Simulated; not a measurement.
Monolayer AuPt$_{2}$ (P6/mmm in the vacuum cell, 3 atoms; Au with 6 neighbours, Pt with 6 neighbours) is relaxed with r²SCAN+D4 in a plane-wave PAW code. What in-plane lattice and thickness result?

a = 4.533 Å; 0.00 Å between the outermost nuclei.

Electronic character: metallic. Work function: 6.47 eV. Gap with spin–orbit coupling: none.

The layer was typed in or built on a layer type; whether it exists free-standing was not checked. It is flat by the symmetry kept. The cell was relaxed with r²SCAN+D4 under the symmetry of its start; whether a distortion lowers the energy is not shown. The run is not spin-polarised. The pairwise dispersion correction was not fitted to metals. Spin–orbit coupling is left out wherever it is not named.

Potentials: the later of the program's two PAW sets.
